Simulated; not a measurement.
Given:

MgSe:
```
CELL_PARAMETERS angstrom
      0.00000     2.75417     2.75417
      2.75417     0.00000     2.75417
      2.75417     2.75417     0.00000
ATOMIC_POSITIONS crystal
  Mg 0.00000 0.00000 0.00000
  Se 0.50000 0.50000 0.50000
```

This is the PBE-relaxed structure.

### Question
All from PBE in a plane-wave PAW code, unless another level is named. Estimate the hole effective mass with spin–orbit coupling, band 1 of 2 at the edge.

### Answer
0.79 along [100], 1.6 along [110], 2.2 along [111] (mₑ).

### Question
And the hole effective mass, band 2 of 3 at the edge?

### Answer
0.82 along [100], 0.82 along [110], 2.3 along [111] (mₑ).

### Question
Predict the electron effective mass.

### Answer
0.24, 0.24, 0.48 mₑ (principal values).

### Question
Predict the weight of the conduction-edge state by species (Voronoi cells).

### Answer
Mg 74 %, Se 26 %.

Space group Fm-3m (rock salt). Symmetry was held in the PBE relaxation. Scalar-relativistic: spin–orbit coupling is off unless named, which matters more the heavier the elements.

Potentials: the later of the program's two PAW sets.

Edges and masses are those of Kohn–Sham bands, whose gap is no quasiparticle gap.
